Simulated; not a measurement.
LaAl₂Si₂ in space group P-3m1 (No. 164; La on 1a, Al on 2d, Si on 2d) under volume change, PBE (plane waves, PAW), shape and atoms relaxed at each volume.

```json
[
 {"V (Å³/atom)": "19.894", "E − E(relaxed) (meV/atom)": "47.9", "P (GPa)": "8.47"},
 {"V (Å³/atom)": "20.549", "E − E(relaxed) (meV/atom)": "20.1", "P (GPa)": "5.17"},
 {"V (Å³/atom)": "21.205", "E − E(relaxed) (meV/atom)": "4.8", "P (GPa)": "2.40"},
 {"V (Å³/atom)": "21.861", "E − E(relaxed) (meV/atom)": "0.0", "P (GPa)": "0.00"},
 {"V (Å³/atom)": "22.517", "E − E(relaxed) (meV/atom)": "4.2", "P (GPa)": "-1.97"},
 {"V (Å³/atom)": "23.173", "E − E(relaxed) (meV/atom)": "15.7", "P (GPa)": "-3.65"},
 {"V (Å³/atom)": "23.829", "E − E(relaxed) (meV/atom)": "33.8", "P (GPa)": "-5.17"}
]
```

What does a third-order Birch–Murnaghan fit give for V₀, B₀ and B′?

V₀ = 21.87 Å³/atom, B₀ = 72.4 GPa, B′ = 4.4.

The first step of the workflow began from a Materials Project structure, measured or hypothetical; the Crystallography Open Database copy checked does not list it. Whether it is the stable phase at ambient conditions was not checked. The cell was relaxed with PBE under the symmetry of its start; of distortions, only those at the zone centre were tested. Spin–orbit coupling is left out wherever it is not named.

Potentials: the later of the program's two PAW sets.
